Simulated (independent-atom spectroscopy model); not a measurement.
## X-ray reflectivity of Ru / Ag / GaAs

Model calculation of the specular X-ray reflectivity by Parratt recursion with Névot-Croce roughness and Henke factors; no beam divergence or background; θ is the grazing angle of incidence, not 2θ. Photon energy 8047.8 eV; layers from the top.

```
layer  density (g/cm³)  thickness (nm)  roughness of its top (nm)
   Ru             12.3            4.28                       0.34
   Ag             9.78            3.07                       0.29
 GaAs             5.32       substrate                       0.18
```

(θ (°), log₁₀ R): (0.100, -0.01), (0.150, -0.02), (0.200, -0.03), (0.250, -0.04), (0.300, -0.07), (0.350, -0.15), (0.400, -0.24), (0.450, -0.36), (0.500, -0.53), (0.550, -0.74), (0.600, -1.00), (0.650, -1.30), (0.700, -1.64), (0.750, -1.95), (0.800, -2.13), (0.850, -2.17), (0.900, -2.18), (0.950, -2.21), (1.000, -2.29), (1.050, -2.43), (1.100, -2.63), (1.150, -2.90), (1.200, -3.25), (1.250, -3.58), (1.300, -3.56), (1.350, -3.33), (1.400, -3.14), (1.450, -3.04), (1.500, -3.00), (1.550, -3.02), (1.600, -3.08), (1.650, -3.20), (1.700, -3.37), (1.750, -3.60), (1.800, -3.90), (1.850, -4.29), (1.900, -4.56), (1.950, -4.44), (2.000, -4.22), (2.050, -4.08)

The reflectivity stays below one half from 0.45° on. Away from its ends the grid shows 2 minima deeper than 0.02 in log₁₀ R, and log₁₀ R is -4.1 at 2.05°.
